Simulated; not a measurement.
Data:

ZnO:
```yaml
crystal:
  lattice:
    - [5.57985, 0.00000, 0.00000]
    - [0.00000, 5.57985, 0.00000]
    - [0.00000, 0.00000, 5.57985]
  atoms:
    - { symbol: Zn, position: [0.25000, 0.00000, 0.50000] }
    - { symbol: Zn, position: [0.75000, 0.00000, 0.50000] }
    - { symbol: Zn, position: [0.50000, 0.25000, 0.00000] }
    - { symbol: Zn, position: [0.50000, 0.75000, 0.00000] }
    - { symbol: Zn, position: [0.00000, 0.50000, 0.25000] }
    - { symbol: Zn, position: [0.00000, 0.50000, 0.75000] }
    - { symbol: O, position: [0.75000, 0.50000, 0.00000] }
    - { symbol: O, position: [0.25000, 0.50000, 0.00000] }
    - { symbol: O, position: [0.00000, 0.75000, 0.50000] }
    - { symbol: O, position: [0.00000, 0.25000, 0.50000] }
    - { symbol: O, position: [0.50000, 0.00000, 0.75000] }
    - { symbol: O, position: [0.50000, 0.00000, 0.25000] }
```

This is the r²SCAN-relaxed structure.

Problem. All from DFT-r²SCAN with PAW potentials, unless another level is named. Predict the Bader charges.

Solution. Zn +1.29, O -1.29 e.

Space group Pm-3n. The start of the workflow was typed in or built on a structure type; neither database checked (COD, Materials Project) lists it. It is not the phase usual at ambient conditions (space group No. 186). The r²SCAN relaxation kept the symmetry of its start; its stability against distortions is not shown here.

Potentials: the earlier of the program's two PAW sets. The files were generated under PBE; for other functionals the program regenerates the frozen cores, and for LDA and PBEsol the local potential too.
